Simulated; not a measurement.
## Field gradients of KTlCl₂ from run to run

Cell of run 1: a Materials Project structure (computed, not necessarily an observed phase), atoms as given.

```cif
data_KTlCl2
_symmetry_space_group_name_H-M 'Fd-3m:1'
_symmetry_Int_Tables_number 227
_cell_length_a 12.7357
_cell_length_b 12.7357
_cell_length_c 12.7357
_cell_angle_alpha 90.000
_cell_angle_beta 90.000
_cell_angle_gamma 90.000
loop_
_atom_site_label
_atom_site_type_symbol
_atom_site_symmetry_multiplicity
_atom_site_Wyckoff_symbol
_atom_site_fract_x
_atom_site_fract_y
_atom_site_fract_z
K K 16 c 0.6250 0.3750 0.8750
Tl Tl 16 d 0.1250 0.3750 0.8750
Cl Cl 32 e 0.3780 0.3780 0.8780
```

One atom of each set is listed; the run and its k-mesh use a cell of 16 atoms with edges of 9.01, 9.01, 9.01 Å.

All runs are DFT with the program (plane waves and PAW, scalar-relativistic unless spin–orbit coupling is named, Γ-centred meshes, Fermi–Dirac smearing where given) in this cell.

Run 1: PBE, atoms as given; 420 eV, 4×4×4 k-points, smearing 0.02 eV.
Run 2: r2SCAN, atoms as given; 500 eV, 4×4×4 k-points, smearing 0.02 eV.
Run 3: PBE with spin–orbit coupling, atoms as given; 420 eV, 4×4×4 k-points, smearing 0.02 eV.

```tsv
run	K V_zz (η)	Tl V_zz (η)	Cl V_zz (η)
1	-0.14 (0.00)	0.87 (0.00)	0.22 (0.00)
2	-0.18 (0.00)	0.81 (0.00)	0.16 (0.00)
3	?	?	?
```

V_zz in 10²¹ V/m².

Task: Estimate the row of run 3.

Result: K: -0.13 (0.00); Tl: 0.91 (0.00); Cl: 0.23 (0.00). It lies nearest to run 1, from whose tensors on these sites it differs by 0.05 at most (largest principal value of the difference, on Tl). Taken one at a time, the functional (r2SCAN with its higher cutoff) moves the tensors on these sites by up to 0.06 (largest principal value of the change, on Tl), spin–orbit coupling by 0.05 (Tl).

Timing: 3 timed runs behind this (inputs of 16 atoms) needed 65 s to 9.3 min of wall time each, on one thread of Arm Neoverse N1. Launch command: `dft run input.yaml --threads 1 --pin off --max-ram 2560MiB --backend cpu --events-out ev --progress --plain --runs-dir out`. The hosts were shared with other jobs. The program was a development build.
